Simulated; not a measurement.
GeSi built on the wurtzite prototype, relaxed with r2SCAN in a PAW code. It is hexagonal, P6_3mc (No. 186); conventional cell a = 3.906 Å, c = 6.448 Å, 21.30 Å³ an atom. Ge is surrounded by 4 Si at 2.40–2.41 Å; Si is surrounded by 4 Ge at 2.40–2.41 Å.

The axes x, y and z are those of this cell:
```yaml
crystal:
  lattice:
    - [3.90644, 0.00000, 0.00000]
    - [-1.95322, 3.38307, 0.00000]
    - [0.00000, 0.00000, 6.44781]
  atoms:
    - { symbol: Ge, position: [0.33333, 0.66667, 0.00040] }
    - { symbol: Ge, position: [0.66667, 0.33333, 0.50040] }
    - { symbol: Si, position: [0.33333, 0.66667, 0.37460] }
    - { symbol: Si, position: [0.66667, 0.33333, 0.87460] }
```

Unstrained: With PBE the valence top lies at Γ and the conduction bottom at M, 0.449 eV higher; the smallest vertical gap, at Γ, is 0.456 eV. Least and direct gap differ so little that the kind isn't settled. A second conduction valley, at Γ, lies only 7 meV higher, so their order isn't settled. The r2SCAN gap is indirect, 0.657 eV (Γ to M), below the direct gap of 0.771 eV at Γ. The HSE06 gap is indirect, 0.972 eV (Γ to M), below the direct gap of 1.087 eV at Γ. Meshes: PBE 12×12×4, r2SCAN 12×12×4, HSE06 6×6×4. Strains are changes of length per length. After each strain the atoms were relaxed again with r2SCAN within the symmetry that the strain leaves, so tilts or polar shifts that break it weren't tested; points keep the names that they have in the unstrained zone. These are computed values for a spin-unpolarised cell that may be hypothetical; none is a measurement.

(1) Apply biaxial +3.09 % in x and y, z held. How far does the gap move, against the unstrained cell?

(2) Apply epitaxial +3.72 % in the xy plane, free normal strain -0.78 %. How far does the gap move, against the unstrained cell?

## Answers

(1) PBE: gap 0.45 before, 0 after (eV); it has closed; with r2SCAN the top three valence levels at Γ, grouped 2+1 from the top over 318 meV, become 2+1 over 110 meV. r2SCAN: the gap goes from 0.657 to 0.269 eV (-0.388 eV); it turns from indirect (Γ → M) to direct (Γ). HSE06: the gap goes from 0.972 to 0.568 eV (-0.404 eV); it turns from indirect (Γ → M) to direct (Γ). The r2SCAN energy rises by 27.1 meV an atom.

(2) PBE: gap 0.45 before, 0 after (eV); it has closed; with r2SCAN the top three valence levels at Γ, grouped 2+1 from the top over 318 meV, become 2+1 over 46 meV. r2SCAN: the gap goes from 0.657 to 0.106 eV (-0.551 eV); it turns from indirect (Γ → M) to direct (Γ); so small a gap is at the limit of these settings. HSE06: the gap goes from 0.972 to 0.399 eV (-0.573 eV); it turns from indirect (Γ → M) to direct (Γ). The r2SCAN energy rises by 37.8 meV an atom.

The runs are scalar-relativistic, without spin-orbit coupling.

The meshes of the hybrids are coarse, so their gaps aren't converged to the digits shown.

The splittings at Γ are without spin-orbit coupling, which regroups them where it is of like size or larger.

Wall-clock times with 4 atoms in the input: PBE single point (3 runs), 3.5 to 5.2 s each; r2SCAN single point (3 runs), 8.6 to 11 s each; HSE06 single point (3 runs), 79 s to 2.4 min each. They ran on 2 to 4 threads (processor not recorded). Each time covers all that its run computed. The program was a development build.
